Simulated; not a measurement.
A generator proposed this cell of Te8MoW3.

```cif
data_structure
_symmetry_space_group_name_H-M 'P-6m2'
_symmetry_Int_Tables_number 187
_cell_length_a 3.6931
_cell_length_b 3.6931
_cell_length_c 29.3365
_cell_angle_alpha 90.000
_cell_angle_beta 90.000
_cell_angle_gamma 120.000
_cell_volume 346.51
loop_
_atom_site_label
_atom_site_type_symbol
_atom_site_symmetry_multiplicity
_atom_site_Wyckoff_symbol
_atom_site_fract_x
_atom_site_fract_y
_atom_site_fract_z
_atom_site_occupancy
Te1 Te 2 g 0.00000 0.00000 0.18550 1
Te2 Te 2 g 0.00000 0.00000 0.68550 1
Te3 Te 2 h 0.33333 0.66667 0.93550 1
Te4 Te 2 h 0.33333 0.66667 0.43550 1
Mo1 Mo 1 b 0.00000 0.00000 0.50000 1
W1 W 1 a 0.00000 0.00000 0.00000 1
W2 W 2 h 0.33333 0.66667 0.25000 1
```

The calculation used DFT PBE, scalar-relativistic, plane waves, PAW. Settings: cutoff 420 eV, Γ-centred mesh 6×6×1 on the computed 12-atom cell, Gaussian smearing of 0.10 eV; no spin polarisation.

Formation energies are uncorrected and refer to the elements' standard structures at the same level.

Task: What does a single point on this coarse mesh give?

Result: The pressure is -8.6 GPa (the mean over three directions, positive in compression), the largest force is 1.53 eV/Å, and the energy is −0.02 eV/atom against the elements. The shortest distance is 2.85 Å.

Task: How much does it gain on relaxing, and where does it end?

Result: Relaxing gains about 0.10 eV/atom in 13 ionic steps and ends at −0.118 eV/atom on the finer mesh. The symmetry stays P-6m2 (No. 187). The volume per atom shrinks by 2.4 %, from 28.9 to 28.2 Å³. The shortest distance goes from 2.85 Å (Te–Mo and Te–W) to 2.74 Å (Te–Mo). Conventional cell: a = 3.559 Å, c = 30.822 Å. Around Te on its first site lie 3 W at 2.74 Å; Mo is surrounded by 6 Te at 2.74 Å; W on a site of symmetry -6m2 has 6 Te at 2.74 Å; 4 more sites not described.

The last run used a 12×12×1 mesh (in the run's order of axes) for its 12-atom cell and Gaussian smearing of 0.02 eV. No dispersion correction is applied, so the spacing and binding between layers, chains or molecules are poorly described. These runs have no spin–orbit coupling, which can matter for Te and W. The reference form of Te is held partly by dispersion forces, which this level lacks. The relaxation can't lower the symmetry of the start. Symmetry constrained the relaxation, so the result can be a saddle point.

Wall time of the runs with 12 atoms in the input, where recorded: PBE single point, 8.2 s; PBE cell relaxation (2 runs), 72 s to 2.6 min each. They ran on 4 threads of Intel Xeon at 2.7 GHz. Launch command: `dft run input.yaml --threads 4 --pin off --max-ram 8192MiB --backend cpu --events-out ev --progress --plain --runs-dir out`. Each time covers all that its run computed. The hosts were shared with other jobs. The program was a development build.
